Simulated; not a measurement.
Simulated powder pattern, Mo Kα, λ = 0.71073 Å (kinematic, ideal powder, no thermal factors, no anomalous dispersion; the 30 strongest lines at most, above 1 %, up to 2θ = 45°):

```csv
2θ (°),d (Å),I/Imax (%)
11.43,3.570,8.4
13.20,3.091,59
18.71,2.186,100
21.98,1.864,3.1
22.97,1.785,16
26.58,1.546,15
29.02,1.418,1.0
29.79,1.383,20
32.71,1.262,29
37.95,1.093,8.6
40.34,1.030,9.5
42.63,0.978,11
44.82,0.932,5.4
```

The pattern belongs to a structure relaxed with DFT-LDA with PAW potentials.

The compound is K2O.

Q: Give the crystal system and the lattice parameters.

A: cubic, Fm-3m; a = 6.183 Å.

The cell was relaxed with LDA under the symmetry of its start; phonons on a q-mesh show no instability.

Potentials: the later of the program's two PAW sets.
